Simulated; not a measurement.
This cell of LiC6 (space group P6/mmm) is off equilibrium:

```
CELL_PARAMETERS angstrom
      4.15764     0.00000     0.00000
     -2.07882     3.60062     0.00000
      0.00000     0.00000     3.55443
ATOMIC_POSITIONS crystal
  Li 0.00000 0.00000 0.00000
  C  0.00000 0.33362 0.50000
  C  0.00000 0.66638 0.50000
  C  0.66638 0.00000 0.50000
  C  0.33362 0.00000 0.50000
  C  0.66638 0.66638 0.50000
  C  0.33362 0.33362 0.50000
```

These are r2SCAN (plane waves to 500 eV, PAW, scalar-relativistic) values and carry that method's errors. k mesh 13×13×13 (Γ-centred), Fermi-Dirac smearing 0.05 eV. E stands for the smeared free energy. Compression counts positive. LiC6 was relaxed with its symmetry unable to fall. This structure of LiC6 comes from the Materials Project and wasn't matched to a measured cell, so whether it has been observed is unchecked.

Q: What is the stress tensor (GPa)?

A: 
```
   47.0      0.0      0.0
    0.0     47.0      0.0
    0.0      0.0      3.3
```
The pressure, a third of the trace, is 32.4 GPa.

Q: It is the relaxed cell scaled evenly to V/V₀ = 0.900, atoms relaxed where free. What is its energy relative to the relaxed cell?

A: 79 meV/atom.

(Under strain, the slope of the energy per volume gives the stress and its curvature an elastic modulus.)
